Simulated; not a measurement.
Task: Each is relaxed and computed with an electronic-structure code at the PBE level (PAW). Which is the only one with a gap?
(A) TiC, rock salt
(B) GaSb, rock salt
(C) SnC, rock salt
(D) PbS, rock salt

Result: D, PbS, rock salt. PbS: gap 0.50 eV (direct); SnC: metal; TiC: metal; GaSb: metal. Constructed cells (a structure type filled with these elements, in neither database checked): SnC, rock salt. Typed or built starts, not in the databases checked: GaSb, rock salt. Not the usual ambient phase: GaSb, rock salt. All cells were relaxed under the symmetry of their starts (and spin orders); stability against distortions was not tested throughout. Rows with no word on spin ran without spin polarisation. Scalar-relativistic: spin–orbit coupling is off unless named, which matters more the heavier the elements.

Potentials: the earlier of the program's two PAW sets.
